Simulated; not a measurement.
The elements of this relaxed trial sheet are hidden behind letters. This is a two-dimensional sheet: the third axis spans vacuum and isn't periodic.

```
lattice vectors (Å)
   3.0302    0.0000    0.0000
  -1.5151    2.6243    0.0000
   0.0000    0.0000   42.7410
fractional positions
X 0.0000 0.0000 0.2190
Z 0.3333 0.6667 0.3411
Q 0.3333 0.6667 0.1845
Q 0.6667 0.3333 0.1844
Q 0.3333 0.6667 0.2521
Q 0.6667 0.3333 0.2577
Q 0.6667 0.3333 0.3008
Q 0.0000 0.0000 0.3066
Q 0.6667 0.3333 0.3798
Q 0.0000 0.0000 0.3810
```

Computed with DFT PBE+D3(BJ), scalar-relativistic, plane waves, PAW. Cutoff 420 eV, Γ-centred 12×12×1 mesh (10-atom cell), Gaussian smearing of 0.10 eV, no spin polarisation.

| Property | Result |
| --- | --- |
| Layer group | p3m1 (No. 69) |
| In-plane cell | a = 3.030 Å, b = 3.030 Å, γ = 120.0° |
| Area per atom | 0.80 Å² |
| Thickness between the outermost nuclei | 8.40 Å |
| Energy over the elements | −0.10 eV/atom |
| Gap on the 12×12×1 mesh of the 10-atom cell | 0 eV (a metal) |

Energies are uncorrected and count from the elements' standard states at the same level.

Problem. X is a d-block element of period 4, Z is a d-block element of period 5 and Q is a p-block element of period 2. Which elements are they?

Solution. X = Ti, Z = Nb, Q = B, so the formula is TiNbB8. Ti at height 1.48 Å has 12 B at 2.25–2.41 Å; Nb at height 6.70 Å has 12 B at 2.29–2.46 Å; B at height 0.00 Å has 3 B at 1.75 Å. Other elements may fit the hints; this set was computed.

Symmetry constrained the relaxation, so the result can be a saddle point.

Wall-clock times with 10 atoms in the input, where recorded: PBE+D3(BJ) single point (2 runs), 25 to 78 s each; PBE+D3(BJ) cell relaxation (2 runs), 4.7 to 8 min each. They ran on one thread of Intel Xeon at 2.5 GHz (Skylake/Cascade Lake). Launch command: `dft run input.yaml --threads 1 --pin off --max-ram 2560MiB --backend cpu --events-out ev --progress --plain --runs-dir out`. This isn't a like-for-like benchmark. The hosts were shared, and the program was a development build.
